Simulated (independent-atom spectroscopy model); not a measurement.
## Photoelectron survey of MgNb₂Pb₃O₉

Material: MgNb₂Pb₃O₉, density 7.626 g/cm³ (from a DFT-relaxed cell). Simulated survey. Each area is atoms × Dirac-Hartree-Slater cross section × dipole angular factor (unpolarised light) × TPP-2M mean free path, with flat transmission and tabulated elemental binding energies, so there are no chemical shifts. The TPP-2M gap parameter is set to 0, which shortens the paths if the solid is an insulator. Listed are full shells bound by more than 14 eV, with kinetic energy above 150 eV and area above 1 % of the strongest (a doublet is listed only if both partners pass the cuts on binding and kinetic energy, and then whole if its stronger partner passes 1 %); Auger lines and the 2s levels of N, O and F are left out, and shallow levels are bands in real solids.

Input settings:

```yaml
task: "xps"
elements: ["Mg", "Nb", "Pb", "O"]
counts: [1, 2, 3, 9]
density: 7.626   # g/cm^3
photon_energy: 1486.7   # eV
source_analyser_angle: 60   # deg
valence_electrons: 78
tpp_gap_parameter: 0.0   # eV
```

Conditions: photon energy 1486.7 eV, 60° between source and analyser.

```tsv
binding energy (eV)	assignment	relative intensity
18.1	Pb 5d5/2	13.6
20.7	Pb 5d3/2	9.5
30.8	Nb 4p3/2	4.4
32.6	Nb 4p1/2	2.3
56.4	Nb 4s	2.3
83.3	Pb 5p3/2	11.2
88.6	Mg 2s	1.7
106.4	Pb 5p1/2	4.4
136.9	Pb 4f7/2	100.0
141.7	Pb 4f5/2	78.4
147.0	Pb 5s	4.5
202.3	Nb 3d5/2	24.6
205.0	Nb 3d3/2	17.0
360.6	Nb 3p3/2	26.6
376.1	Nb 3p1/2	13.4
412.2	Pb 4d5/2	87.9
434.3	Pb 4d3/2	58.4
466.6	Nb 3s	10.2
532.0	O 1s	56.4
643.5	Pb 4p3/2	36.4
761.9	Pb 4p1/2	10.8
891.8	Pb 4s	9.1
1303.0	Mg 1s	8.5
```
